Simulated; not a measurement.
Molecular dynamics on a 1×1×1 supercell (4 atoms) of NaScSe2 (ordering on rocksalt), relaxed with r2SCAN. Forces come from PBEsol in a PAW code: constant energy and volume (NVE), velocities drawn at 1000 K, steps of 1 fs. Computed, non-magnetic; the trajectory is short and the cell small, so nothing here is a converged average. The structure comes from a prototype and may be hypothetical.

```yaml
crystal:
  lattice:
    - [1.9633333135, 1.1335310171, 6.8793179301]
    - [-1.9633333135, 1.1335310171, 6.8793179301]
    - [0.0, -2.2670620341, 6.8793179301]
  atoms:
    - { symbol: Na, position: [1.0, 0.0, 0.0] }
    - { symbol: Sc, position: [0.5, 0.5, 0.5] }
    - { symbol: Se, position: [0.2398782092, 0.2398782092, 0.2398782092] }
    - { symbol: Se, position: [0.7601217908, 0.7601217908, 0.7601217908] }
kpoints:
  mp_grid: { grid: [4, 4, 4] }
hamiltonian:
  xc: pbesol
scf:
  occupations: { method: fermi_dirac, width: 0.086 }
md:
  ensemble: nve
  temperature: 1000
  timestep: 1.0
  n_steps: 20
  initial_velocities: maxwell_boltzmann
  seed: 3990
```

Run as `dft run input.yaml --threads 4 --pin off --max-ram 3686MiB --backend cpu --events-out ev --progress --plain --runs-dir out`. It took 37 s on 4 threads of Arm Neoverse V1 (shared host), load about 1.0 per core; peak host memory 0.47 GiB.

| step | t (fs) | T (K) | free energy F from step 0 (meV/atom) | kinetic energy (meV/atom) | largest force (eV/Å) |
| --- | --- | --- | --- | --- | --- |
| 0 | 0 | 1000 | 0.0 | 96.9 | 0.16 |
| 1 | 1 | 998 | 0.2 | 96.7 | 0.19 |
| 2 | 2 | 994 | 0.6 | 96.3 | 0.23 |
| 3 | 3 | 989 | 1.1 | 95.8 | 0.26 |
| 4 | 4 | 982 | 1.7 | 95.2 | 0.29 |
| 5 | 5 | 974 | 2.5 | 94.4 | 0.33 |
| 6 | 6 | 965 | 3.4 | 93.6 | 0.36 |
| 7 | 7 | 955 | 4.4 | 92.6 | 0.39 |
| 8 | 8 | 943 | 5.5 | 91.4 | 0.42 |
| 9 | 9 | 930 | 6.8 | 90.2 | 0.45 |
| 10 | 10 | 917 | 8.1 | 88.9 | 0.48 |
| 11 | 11 | 902 | 9.5 | 87.4 | 0.51 |
| 12 | 12 | 886 | 11.1 | 85.9 | 0.54 |
| 13 | 13 | 869 | 12.7 | 84.2 | 0.57 |
| 14 | 14 | 851 | 14.4 | 82.5 | 0.59 |
| 15 | 15 | 833 | 16.2 | 80.7 | 0.62 |
| 16 | 16 | 814 | 18.1 | 78.9 | 0.64 |
| 17 | 17 | 794 | 20.0 | 77.0 | 0.67 |
| 18 | 18 | 773 | 22.0 | 75.0 | 0.69 |
| 19 | 19 | 753 | 24.0 | 73.0 | 0.71 |
| 20 | 20 | 731 | 26.1 | 70.9 | 0.73 |

The temperature goes from 1000 K to 731 K in 20 fs. The conserved energy stays within 0.01 meV an atom. 

Positions (Å) and forces (eV/Å) at step 20:
```
Na   1.808   1.142   6.817     0.228  -0.066   0.039
Sc  -0.013   0.006  10.280     0.185   0.042   0.504
Se  -0.073  -0.016   5.006     0.207   0.075  -0.698
Se   0.126   0.011  15.672    -0.620  -0.051   0.155
```
